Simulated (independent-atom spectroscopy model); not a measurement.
## X-ray fluorescence of BaSrNdWO₆

Material: BaSrNdWO₆, density 6.847 g/cm³ (from a DFT-relaxed cell). Calculated with the Sherman equation for a thick sample under monochromatic light: primary fluorescence only, ideal detector. Only a fixed set of main lines is modelled (Kα, Kβ; from Sc Lℓ, Lη, Lα, Lβ1-4,6,15, Lγ1-3; from Gd Mα and Mβ, which are rough), and Siegbahn partners within 80 eV are merged at their weighted mean. Lines under 1 keV or 0.3 % are left out.

Conditions: 30 keV photons, incidence 60°, take-off 40° from the surface.

| energy (keV) | assignment | relative intensity | depth (μm) |
| --- | --- | --- | --- |
| 4.465 | Ba Lα1,2 | 0.85 | 2.0 |
| 4.827 | Ba Lβ1 | 0.63 | 2.5 |
| 4.897 | Ba Lβ3,4 | 0.53 | 2.6 |
| 5.228 | Nd Lα1,2 | 2.2 | 3.0 |
| 5.722 | Nd Lβ1 | 1.2 | 2.6 |
| 5.723 | Nd Lβ4 | 0.33 | 2.6 |
| 5.829 | Nd Lβ3 | 0.51 | 2.8 |
| 6.090 | Nd Lβ2,15 | 0.35 | 2.9 |
| 7.387 | W Lℓ | 0.56 | 3.3 |
| 8.391 | W Lα1,2 | 16.3 | 4.4 |
| 8.724 | W Lη | 0.34 | 4.9 |
| 9.525 | W Lβ4 | 2.9 | 6.1 |
| 9.672 | W Lβ1 | 16.0 | 6.3 |
| 9.819 | W Lβ3 | 3.9 | 6.5 |
| 9.960 | W Lβ2,15 | 4.4 | 6.7 |
| 11.285 | W Lγ1 | 3.3 | 7.0 |
| 11.646 | W Lγ2,3 | 1.8 | 6.6 |
| 14.142 | Sr Kα1,2 | 100.0 | 9.8 |
| 15.832 | Sr Kβ1,3 | 20.5 | 13 |
| 16.085 | Sr Kβ2 | 2.7 | 13 |

The depth is the 1/e sampling depth of each line in this geometry.

No peak is listed for O: its lines are not excited, lie outside the range or fall under the cut.
